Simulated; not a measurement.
**CsCl-type PaGa**

Computed with an electronic-structure code (plane waves, PAW, 420 eV cutoff): PBE, scalar-relativistic, collinear spin, Γ-centred 10×10×10 mesh, 0.05 eV Gaussian smearing; PAW files: the program's generated set soft_2.

```yaml
crystal:
  lattice:
    - [3.54204, 0.00000, 0.00000]
    - [0.00000, 3.54204, 0.00000]
    - [0.00000, 0.00000, 3.54204]
  atoms:
    - { symbol: Pa, position: [0.00000, 0.00000, 0.00000] }
    - { symbol: Ga, position: [0.50000, 0.50000, 0.50000] }
```

The cell came from substitution into a structure type; no database entry of this phase was matched, which doesn't show that none exists.

Magnetic state: non-magnetic, site spin moments none.

Path: Γ–X–M–Γ–R–X | R–M, with Γ = (0.000, 0.000, 0.000), X = (0.000, 0.500, 0.000), M = (0.500, 0.500, 0.000), R = (0.500, 0.500, 0.500) in reciprocal vectors of the calculation's cell.

Question: Is it a metal or an insulator, and if it has a gap, where are the band edges on this path?

Answer: A metal: bands cross the Fermi level.

Levels between -5 and 3 eV from the Fermi level at the path's named points (both spins alike):
| point | below E_F (eV) | above E_F (eV) |
| --- | --- | --- |
| Γ | -1.56 -1.56 | 0.33 0.33 0.33 0.59 0.59 0.59 1.10 |
| X | -4.52 -0.71 -0.06 | 0.17 0.17 0.49 0.73 0.73 0.93 1.42 1.42 |
| M | -0.97 -0.97 -0.89 | 0.10 0.67 0.67 1.36 1.47 1.91 1.91 2.37 2.37 |
| R | -4.25 -3.76 -3.76 -3.76 | 0.70 0.70 0.70 1.24 1.24 1.24 2.21 |

Scalar-relativistic only: spin–orbit splittings of the heavy atoms' levels are missing.

Run time: the run behind this (2 atoms in its input, 2 SCF iterations) needed 54 s of wall time on 2 threads (processor not recorded). The program was a development build.
